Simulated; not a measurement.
Input file for the program:

Input:
```yaml
crystal:
  lattice:
    - [4.0824213764, 0.0, 0.0]
    - [0.0, 4.0824213764, 0.0]
    - [0.0, 0.0, 34.0]
  periodic: [true, true, false]
  atoms:
    - { symbol: O, position: [0.0, 0.0, 0.5] }
    - { symbol: Nb, position: [0.5, 0.0, 0.5] }
    - { symbol: Nb, position: [0.0, 0.5, 0.5] }
    - { symbol: Te, position: [0.5, 0.5, 0.5602779021] }
    - { symbol: Te, position: [0.5, 0.5, 0.4397220979] }
kpoints:
  mp_grid: { grid: [14, 14, 1] }
basis: { xc_grid: 2 }
hamiltonian:
  xc: pbe
  pseudopotentials: { kind: paw }
scf:
  occupations: { method: gaussian, width: 0.05 }
relax:
  f_tol: 0.005
  max_steps: 150
output:
  eigenvalues: true
  stress: true
  write_potential: true
  volumetric_format: []
```

Output (shortened):

```
WARN output.stress: scf.convergence.dr2_threshold = 2.5e-8 eV (the default of a walk held to its f_tol) is looser than the 5e-10 eV advised for a printed …
Pseudopotential: O, paw, valence charge 6
Pseudopotential: Nb, paw, valence charge 13
Pseudopotential: Te, paw, valence charge 16
Functional definition: PBE
Crystal: 5 atoms, lattice volume = 566.650 Å³
Basis set: ecut = 420 eV, 11097 PW (Γ), exchange–correlation on 60×60×480 points (8 copies of the dense FFT grid, shifted against one another)
Bands: 39, of which v1, the nominal top of the filled ones, is band 32 counted from 1 (31 counted from 0)
Symmetry: 16 space group operations
Space group: P4/mmm (ITA 123), of the structure as read, at distance tolerance 8.3e-5 Å
k-points: 36 of 196
SCF iter   1: F=—  HF=-23634.453108 eV  |F-HF|=—  |Δ(HF+E_count)|=         —  Δρ=3.41e-3  dr2=3.73e-1  ethr=1.77e-3  ⟨swp⟩=15.1  Hψ=9455  notcnv=0
preconditioner: auto → LDOS
SCF iter   2: F=—  HF=-23634.764134 eV  |F-HF|=—  |Δ(HF+E_count)|=   3.11e-1  Δρ=7.82e-3  dr2=2.31e0  ethr=5.82e-4  ⟨swp⟩=5.1  Hψ=3816  notcnv=0  defer=59  recentre
SCF iter   3: F=—  HF=-23634.402605 eV  |F-HF|=—  |Δ(HF+E_count)|=   3.62e-1  Δρ=9.08e-4  dr2=1.24e-2  ethr=5.82e-4  ⟨swp⟩=4.8  Hψ=3572  notcnv=0  defer=58
SCF iter   4: F=—  HF=-23634.402049 eV  |F-HF|=—  |Δ(HF+E_count)|=   5.55e-4  Δρ=1.88e-4  dr2=2.30e-4  ethr=1.93e-5  ⟨swp⟩=3.6  Hψ=2742  notcnv=0  defer=52
SCF iter   5: F=—  HF=-23634.402180 eV  |F-HF|=—  |Δ(HF+E_count)|=   1.31e-4  Δρ=8.95e-5  dr2=5.21e-5  ethr=3.60e-7  ⟨swp⟩=3.8  Hψ=3418  notcnv=0  defer=52
SCF iter   6: F=—  HF=-23634.402184 eV  |F-HF|=—  |Δ(HF+E_count)|=   3.62e-6  Δρ=2.84e-5  dr2=3.60e-6  ethr=8.13e-8  ⟨swp⟩=3.1  Hψ=2841  notcnv=0  defer=52
SCF iter   7: F=-23634.402190 eV  HF=-23634.402189 eV  |F-HF|=2.15e-7  |Δ(HF+E_count)|=   5.47e-6  Δρ=5.42e-6  dr2=1.72e-7  ethr=9.77e-10  ⟨swp⟩=31.6  Hψ=17815  notcnv=0
SCF 1 converged in 7 iterations: F = -23634.402190 eV  dr2 = 1.72e-7
relax step   1: F+E_penalty+E_count = -23634.40218952 eV  Δ(F+E_penalty+E_count) = +0.000e0 eV  max|allowed force component| = 4.245e-1 eV/Å  Δτ_max = 0.0000 Å  (7 SCF iters, dr2 threshold 6.25e-7 eV, accepted)
Crystal: 5 atoms, lattice volume = 566.650 Å³
iter 1 solved again at ethr=7.23e-5 eV; its pass at ethr=3.10e-3 eV (dr2=4.62e-2 eV) is discarded
SCF iter   1: F=—  HF=-23634.368251 eV  |F-HF|=—  |Δ(HF+E_count)|=         —  Δρ=2.24e-3  dr2=3.83e-2  ethr=7.23e-5  ⟨swp⟩=2.9  Hψ=5805  notcnv=0  defer=48
preconditioner: auto → LDOS
SCF iter   2: F=—  HF=-23634.366193 eV  |F-HF|=—  |Δ(HF+E_count)|=   2.06e-3  Δρ=1.08e-3  dr2=2.34e-2  ethr=5.98e-5  ⟨swp⟩=3.9  Hψ=3089  notcnv=0  defer=48
SCF iter   3: F=—  HF=-23634.364224 eV  |F-HF|=—  |Δ(HF+E_count)|=   1.97e-3  Δρ=4.91e-4  dr2=8.30e-3  ethr=3.66e-5  ⟨swp⟩=3.2  Hψ=2400  notcnv=0  defer=48
SCF iter   4: F=—  HF=-23634.363162 eV  |F-HF|=—  |Δ(HF+E_count)|=   1.06e-3  Δρ=1.25e-4  dr2=3.33e-4  ethr=1.30e-5  ⟨swp⟩=3.1  Hψ=2296  notcnv=0  defer=49
SCF iter   5: F=—  HF=-23634.363058 eV  |F-HF|=—  |Δ(HF+E_count)|=   1.05e-4  Δρ=4.30e-5  dr2=5.85e-5  ethr=5.21e-7  ⟨swp⟩=3.2  Hψ=2680  notcnv=0  defer=49
SCF iter   6: F=-23634.363052 eV  HF=-23634.363053 eV  |F-HF|=3.31e-7  |Δ(HF+E_count)|=   5.11e-6  Δρ=1.15e-5  dr2=2.01e-6  ethr=1.76e-8  ⟨swp⟩=28.0  Hψ=18314  notcnv=0
SCF 2 converged in 6 iterations: F = -23634.363052 eV  dr2 = 2.01e-6
relax step   2: F+E_penalty+E_count = -23634.36305220 eV  Δ(F+E_penalty+E_count) = +3.914e-2 eV  max|allowed force component| = 7.393e-1 eV/Å  Δτ_max = 0.1124 Å  (6 SCF iters, dr2 threshold 1.13e-5 eV, rejected (line search))
Crystal: 5 atoms, lattice volume = 566.650 Å³
SCF iter   1: F=—  HF=-23634.421013 eV  |F-HF|=—  |Δ(HF+E_count)|=         —  Δρ=1.41e-3  dr2=1.35e-2  ethr=2.42e-4  ⟨swp⟩=5.6  Hψ=3671  notcnv=0  defer=50
preconditioner: auto → LDOS
SCF iter   2: F=—  HF=-23634.418875 eV  |F-HF|=—  |Δ(HF+E_count)|=   2.14e-3  Δρ=4.76e-4  dr2=2.38e-3  ethr=2.11e-5  ⟨swp⟩=4.2  Hψ=3429  notcnv=0  defer=50
SCF iter   3: F=—  HF=-23634.418616 eV  |F-HF|=—  |Δ(HF+E_count)|=   2.59e-4  Δρ=1.61e-4  dr2=4.92e-4  ethr=3.73e-6  ⟨swp⟩=3.9  Hψ=3266  notcnv=0  defer=50
SCF iter   4: F=—  HF=-23634.418542 eV  |F-HF|=—  |Δ(HF+E_count)|=   7.32e-5  Δρ=4.51e-5  dr2=1.06e-5  ethr=7.68e-7  ⟨swp⟩=3.6  Hψ=2789  notcnv=0  defer=50
SCF iter   5: F=—  HF=-23634.418613 eV  |F-HF|=—  |Δ(HF+E_count)|=   7.07e-5  Δρ=1.09e-5  dr2=5.48e-7  ethr=1.65e-8  ⟨swp⟩=3.4  Hψ=3145  notcnv=0  defer=50
SCF iter   6: F=-23634.418614 eV  HF=-23634.418614 eV  |F-HF|=1.39e-7  |Δ(HF+E_count)|=   4.70e-7  Δρ=3.89e-6  dr2=5.53e-8  ethr=1.56e-10  ⟨swp⟩=29.2  Hψ=16426  notcnv=0
SCF 3 converged in 6 iterations: F = -23634.418614 eV  dr2 = 5.53e-8
relax step   3: F+E_penalty+E_count = -23634.41861365 eV  Δ(F+E_penalty+E_count) = -1.642e-2 eV  max|allowed force component| = 2.152e-2 eV/Å  Δτ_max = 0.0410 Å  (6 SCF iters, dr2 threshold 1.00e-7 eV, accepted)
Crystal: 5 atoms, lattice volume = 566.650 Å³
SCF iter   1: F=—  HF=-23634.418587 eV  |F-HF|=—  |Δ(HF+E_count)|=         —  Δρ=4.58e-5  dr2=1.67e-5  ethr=2.00e-7  ⟨swp⟩=3.5  Hψ=3292  notcnv=0  defer=28
preconditioner: auto → LDOS
SCF iter   2: F=—  HF=-23634.418656 eV  |F-HF|=—  |Δ(HF+E_count)|=   6.94e-5  Δρ=2.12e-5  dr2=6.86e-6  ethr=2.61e-8  ⟨swp⟩=3.1  Hψ=2805  notcnv=0  defer=28
SCF iter   3: F=—  HF=-23634.418657 eV  |F-HF|=—  |Δ(HF+E_count)|=   1.12e-7  Δρ=6.54e-6  dr2=8.10e-7  ethr=1.07e-8  ⟨swp⟩=3.0  Hψ=2105  notcnv=0  defer=28
SCF iter   4: F=-23634.418657 eV  HF=-23634.418657 eV  |F-HF|=2.77e-8  |Δ(HF+E_count)|=   4.54e-8  Δρ=1.83e-6  dr2=1.33e-8  ethr=4.52e-11  ⟨swp⟩=20.3  Hψ=16034  notcnv=0
SCF 4 converged in 4 iterations: F = -23634.418657 eV  dr2 = 1.33e-8
relax step   4: F+E_penalty+E_count = -23634.41865655 eV  Δ(F+E_penalty+E_count) = -4.290e-5 eV  max|allowed force component| = 1.970e-3 eV/Å  Δτ_max = 0.0022 Å  (4 SCF iters, accepted)
WARN: The output density's exchange-correlation potential varies sharply where the density is thin …
the relaxation is at rest under the 16 symmetry operations that the run kept from its start: a minimum is not shown …
SCF converged after 4 iterations
Stability not checked: this state was not tested for a lower state beside it, because too few of the mixer's solves of this state at the end of the SCF gave a …
Free energy (F): -23634.418657 eV
Harris-Foulkes:  -23634.418657 eV  (|F-HF|=2.77e-8)
Internal energy: -23634.415840 eV  (E = F + TS)
E sigma→0 (E₀):  -23634.417248 eV
Entropy (-TS):   -0.002817 eV (-0.563 meV/atom)
Fermi energy:    -4.373266 eV
--- Per-component energies (eV) ---
  E_band       = -1793.709120
  E_kinetic    = 1329.331075
  E_local      = -154092.083675  (includes V_loc(G=0)·N_el)
  E_nonlocal   = -332.271608
  E_hartree    = 76520.989357
  E_xc         = -673.585084
  E_vxc        = -728.582329  (∫ρ·V_xc dr)
  E_paw        = -15630.677488  (= ΣΔE_a)
  E_vpaw       = -1012.082630  (= ΣTr[D̂ρ^β])
  E_aug_tail   = 0.002130  (compensation charges beyond the density's cutoff)
  E_ewald      = 69243.879453
  E_smearing   = -0.002817  (= −TS)
  E_closure    =  0.000000  (closes the sum)
  Σ components = -23634.418657   (vs F -23634.418657, Δ=0.00e0)
  [band-id]    e_kinetic+e_local+e_nonlocal+2·e_hartree+e_vxc+e_vpaw+e_augmentation_tail = -1793.708323   (vs E_band -1793.709120, Δ=7.96e-4)
--- Forces (eV/Å), atoms counted from 1 ---
  atom   1  O      0.00000000     0.00000000     0.00000000
  atom   2  Nb     0.00000000     0.00000000     0.00000000
  atom   3  Nb     0.00000000     0.00000000     0.00000000
  atom   4  Te     0.00000000     0.00000000     0.00196969
  atom   5  Te     0.00000000     0.00000000    -0.00196969
  max |Σ_I F_I| component: 0.0 eV/Å
--- 2D stress c σ (N/m, compression-positive) ---
        3.932407       0.000000       0.000000
        0.000000       3.932407       0.000000
        0.000000       0.000000       0.000000
  P = ½ c Tr σ = 3.9324 N/m
--- Band table (eV; the first three rows and the last of 36) ---
  k-point 0: bands = ["-60.1553", "-59.9493", "-41.2355", "-41.2332", "-41.2262", "-41.2261", "-41.2143", "-41.2143", "-41.2110", "-41.2110", "-41.1953", "-41.1939", "-36.7015", "-36.7015", "-36.3162", "-36.0942", "-35.7237", "-35.7237", "-25.9775", …
  k-point 1: bands = ["-60.1527", "-59.9518", "-41.2354", "-41.2331", "-41.2262", "-41.2262", "-41.2142", "-41.2141", "-41.2112", "-41.2110", "-41.1953", "-41.1938", "-36.7016", "-36.6940", "-36.3131", "-36.0967", "-35.7360", "-35.7322", "-25.9323", …
  k-point 2: bands = ["-60.1450", "-59.9593", "-41.2349", "-41.2329", "-41.2263", "-41.2263", "-41.2142", "-41.2137", "-41.2117", "-41.2110", "-41.1952", "-41.1937", "-36.7016", "-36.6724", "-36.3040", "-36.1040", "-35.7705", "-35.7568", "-25.8040", …
  k-point 35: bands = ["-60.0496", "-60.0496", "-41.2295", "-41.2289", "-41.2278", "-41.2275", "-41.2146", "-41.2146", "-41.2111", "-41.2111", "-41.1954", "-41.1922", "-37.3774", "-36.4381", "-36.1914", "-36.1914", "-35.9089", "-35.4697", "-24.0911", …
  ° read free of the cell's end (the report's vacuum.weakly_bound_levels)
--- Relaxed structure (4 steps of the walk, 3 accepted, 0 SCFs on fresh bases) ---
  F+E_penalty+E_count = -23634.41865655 eV   max|allowed force component| = 1.970e-3 eV/Å
  cell:  # Å, volume = 566.6496 Å³
    - [4.0824213764, 0.0, 0.0]
    - [0.0, 4.0824213764, 0.0]
    - [0.0, 0.0, 34.0]
  atoms:
    - { symbol: O, position: [0.0, 0.0, 0.49999999999999994] }
    - { symbol: Nb, position: [0.49999999999999994, 0.0, 0.49999999999999994] }
    - { symbol: Nb, position: [0.0, 0.49999999999999994, 0.49999999999999994] }
    - { symbol: Te, position: [0.49999999999999994, 0.49999999999999994, 0.5614179549353426] }
    - { symbol: Te, position: [0.49999999999999994, 0.49999999999999994, 0.4385820450646572] }
```

Cost: about 4 core-minutes (a rough figure) on shared cores.

This run is a variant of the relaxed cell: strain -2 % along x, -2 % along y, atoms relaxed.

The layer was typed in or built on a layer type; whether it exists free-standing was not checked. The run is without spin polarisation, and magnetic order was not tried. At the unstrained cell, the same symmetric structure has an unstable phonon at the zone centre (80i cm⁻¹), so it is a saddle there, not a minimum. The strained cell keeps its size and symmetry.

Potentials: the later of the program's two PAW sets.

The program is a plane-wave DFT code.
